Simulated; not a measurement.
Phonons of a relaxed structure of SiRu by density-functional perturbation theory (low response-accuracy setting, no LO–TO term) at Γ and zone-boundary points with q components 0 or ½ of the primitive reciprocal vectors. These are r2SCAN (plane waves to 500 eV, PAW, scalar-relativistic) values and carry that method's errors. Γ-centred k-mesh 12×12×12, Fermi–Dirac smearing 0.05 eV. The values are rounded to 5 cm⁻¹; in metals and narrow-gap cells they move by 10 % and more with mesh and smearing.

```
SiRu
1.0
    2.91309     0.00000     0.00000
    0.00000     2.91309     0.00000
    0.00000     0.00000     2.91309
Si Ru
1 1
Direct
  0.50000   0.50000   0.50000
  0.00000   0.00000   0.00000
```

Space group Pm-3m (No. 221), CsCl type.

Q: Are there soft modes? Where, and how strong?

A: No instability shows at these points (nothing beyond 15i cm⁻¹, the threshold used here). Other wavevectors were not sampled, so this does not prove stability.

Q: Give the phonon wavenumbers.

A: 
```csv
q,wavenumbers (cm⁻¹; i marks imaginary)
Γ,"0 (×3), 225 (×3)"
"X (½, 0, 0)","100 (×2), 270, 290 (×2), 485"
"M (½, ½, 0)","130, 220 (×2), 225, 320 (×2)"
"R (½, ½, ½)","255 (×3), 320 (×3)"
```

No spin polarisation in the result.

The first start was generated by placing the elements on the sites of a structure type. Materials Project lists a structure of SiRu in the same space group, Pm-3m (No. 221); the sites were not compared with it, nor with measured phases.
